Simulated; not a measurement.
**AcP (CsCl-type structure)**

Level of theory: DFT, PBE, scalar-relativistic, no spin polarisation; plane waves to 600 eV with PAW datasets, 10×10×10 k-mesh, Gaussian smearing of 0.05 eV. The datasets are the program's generated set soft_2.

```cif
data_structure
_symmetry_space_group_name_H-M 'P 1'
_symmetry_Int_Tables_number 1
_cell_length_a 3.7691
_cell_length_b 3.7691
_cell_length_c 3.7691
_cell_angle_alpha 90.000
_cell_angle_beta 90.000
_cell_angle_gamma 90.000
_cell_volume 53.55
loop_
_atom_site_label
_atom_site_type_symbol
_atom_site_fract_x
_atom_site_fract_y
_atom_site_fract_z
_atom_site_occupancy
Ac1 Ac 0.00000 0.00000 0.00000 1
P1 P 0.50000 0.50000 0.50000 1
```

The cell came from substitution into a structure type; whether the compound takes it is for experiment to say.

The cell is relaxed to zero pressure at this level.

Path: Γ–X–M–Γ–R–X | R–M, with Γ = (0.000, 0.000, 0.000), X = (0.000, 0.500, 0.000), M = (0.500, 0.500, 0.000), R = (0.500, 0.500, 0.500) in reciprocal vectors of the calculation's cell.

Bands as a text map, energy in eV from the Fermi level (dashes), each leg drawn with the same width:
```
  2.86 |      * *    ******      **    * *         **
  2.57 |       *                 *         *         
  2.29 |    *                          *             
  2.00 |                  *             *       *    
  1.71 |                        *                    
  1.43 |                                             
  1.14 |   *      **     * *   *         *       *   
  0.86 |         *      * *                          
  0.57 |  *    **   *       *             **         
  0.29 |**   **      ***   * **                   * *
  0.00 |-**-*-------****----*----------------------**
 -0.29 |   *       *    ****            **           
 -0.57 |*** **    *          **           *       *  
 -0.86 | *    ****         ** *            *         
 -1.14 |         *       **    *          *          
 -1.43 |  *       *******        *     *         *  *
 -1.71 |             *     *   **        *         * 
 -2.00 |               *          *               *  
 -2.29 |   *        *            *      *       **   
 -2.57 |                * *           *              
 -2.86 |    *      *     *             **      **    
 -3.14 |                          **  *        *     
 -3.43 |          *                * **  *    *      
 -3.71 |     *   *                  **      **       
 -4.00 |      * *                         *          
 -4.29 |       *                           *         
 -4.57 |                                             
 -4.86 |                                             
        Γ      X      M      Γ      R      XR       M
```

(1) By these bands, is it a metal or an insulator, and if it has a gap, where are the band edges on this path?

Answer:

(1) A metal: bands cross the Fermi level.

Formal charges Ac³⁺, P³⁻ balance and leave closed shells on every ion, yet the run finds no gap: the anions' valence bands overlap the cations' empty bands by 0.4 eV on the mesh. Semilocal functionals make gaps too small, by up to about 1 eV in such compounds, so the real crystal may have a narrow gap or be a semimetal.

These numbers lack spin–orbit coupling.

Cost: a run of the PBE single point behind this (2 atoms in its input) took 14 s (wall time) on 2 threads (processor not recorded). Launch command: `dft run input.yaml --threads 2 --pin off --max-ram 3072MiB --backend cpu --events-out ev --progress --plain --runs-dir out`. The program was a development build.
